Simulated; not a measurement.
Te$_{3}$As$_{2}$:
```xyz
10
Lattice="7.3391 2.0112 0.0000 -7.3391 2.0112 0.0000 -0.8278 0.0000 9.9855" Properties=species:S:1:pos:R:3 pbc="T T T"
Te    -7.0523     2.0112     2.8731
Te     6.2245     2.0112     7.1124
Te     3.8082     2.0112     3.3515
Te    -4.6360     2.0112     6.6340
Te    -1.9193     2.0112     0.3159
Te     1.0915     2.0112     9.6696
As     1.3749     2.0112     4.3676
As    -2.2027     2.0112     5.6180
As    -4.4409     2.0112     1.4107
As     3.6131     2.0112     8.5748
```

Relaxed with r²SCAN+D4.

Give charges and volumes of the independent atoms from Bader basins, r²SCAN+D4 (plane waves, PAW).



```csv
atom,Bader charge (e),Bader volume (Å³)
Te1,-0.09,36.0
Te3,-0.10,32.3
Te5,-0.13,35.5
As7,+0.10,23.9
As9,+0.22,19.6
```

Space group C2/m. The first step of the workflow began from a Materials Project structure, measured or hypothetical; the Crystallography Open Database files this formula in space group No. 12, but the cells were not matched. Its standing as an ambient phase is unchecked. The cell was relaxed with r²SCAN+D4 under the symmetry of its start; its stability against distortions is not shown here. Scalar-relativistic: spin–orbit coupling is off unless named, which matters more the heavier the elements.

Potentials: the later of the program's two PAW sets.
